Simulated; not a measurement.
Relaxed-ion elastic tensor of Al4C3 in space group R-3m (No. 166; Al on 6c, Al on 6c, C on 6c, C on 3a) in GPa (Voigt order), DFT-LDA with PAW potentials; density 3.05 g/cm³, 11.20 Å³ per atom.

```
  345    125   56.7  -11.8    0.0    0.0
  125    345   56.7   11.8    0.0    0.0
 56.7   56.7    388    0.0    0.0    0.0
-11.8   11.8    0.0    110    0.0    0.0
  0.0    0.0    0.0    0.0    110  -11.8
  0.0    0.0    0.0    0.0  -11.8    110
```

Task: Is the crystal mechanically stable?

Result: Yes: the smallest eigenvalue of C is 98.1 GPa.

Task: Work out the Voigt, Reuss and Hill averages.

Result: K_V = 173, K_R = 173, K_H = 173; G_V = 122, G_R = 117, G_H = 119 GPa.

Task: Give Young's modulus, Poisson's ratio, Pugh's ratio and the universal anisotropy index.

Result: E = 9KG/(3K + G) = 291 GPa; ν = 0.22; K/G = 1.45 (brittle by the Pugh limit of 1.75); A_U = 5G_V/G_R + K_V/K_R − 6 = 0.21.

Task: Estimate the sound speeds and the Debye temperature.

Result: v_l = √((K + 4G/3)/ρ) = 10400 m/s, v_t = √(G/ρ) = 6260 m/s, mean 6930 m/s; Θ = (h/k)(3n/4πV)^(1/3) v_m = 922 K.

Task: Solve the Christoffel equation for the three sound speeds along x, y, z.

Result: Eigenvalues of C_ijkl n_j n_l equal ρv². In km/s, slowest first: x 5.67, 6.32, 10.64; y 5.98, 6.01, 10.65; z 6.00, 6.00, 11.28.

Task: How much does each axis shrink under pressure?

Result: Linear compressibilities β_i = Σ_j S_ij (j = 1 to 3): x 1.9, y 1.9, z 2.0 per TPa.

The first step of the workflow began from a Materials Project structure, measured or hypothetical; the Crystallography Open Database files this formula in space group No. 166, but the cells were not matched. Whether it is the stable phase at ambient conditions was not checked. The LDA relaxation kept the symmetry of its start; whether a distortion lowers the energy is not shown.

Potentials: the later of the program's two PAW sets.
